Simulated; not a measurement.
Se: forces and stress

System: Se in a generated model structure, space group P-1, 2 atoms, 54.74 Å³ an atom.

```xyz
2
Lattice="4.4922 -0.4379 0.3389 -2.0089 3.1664 2.2645 -0.8479 -4.0189 4.8041" Properties=species:S:1:pos:R:3 pbc="T T T"
Se    2.8082   -1.2208    1.4238
Se    3.0264    0.7908    3.1179
```

Method: PBE, scalar-relativistic, point nuclei, basis target 0.25 meV an atom; all-electron full-potential LAPW. Sampling: 2×2×1 (shift 0.5, 0.5, 0.0) k-points, Fermi–Dirac smearing of 0.15 eV. No spin polarisation. With so few k-points the values aren't converged over the zone. Atoms are numbered as listed.

Problem. Predict forces, stress and pressure.

Solution. 
```tsv
atom	Fx (eV/Å)	Fy (eV/Å)	Fz (eV/Å)
Se1	-0.897	0.378	0.047
Se2	0.897	-0.378	-0.047
```

Stress tensor (GPa, compression positive), pressure 1.80 GPa:
```
 5.15 -2.44 -1.37
-2.44  0.26 -1.13
-1.37 -1.13 -0.01
```

Run time: the PBE single point behind this (2 atoms in its input) took 3 s on one thread (processor not recorded). The command was `dft run in.yaml --backend cpu --pin off --plain --threads 1 --events-out e.ndjson --runs-dir o`. The host was shared, and the program was a development build.
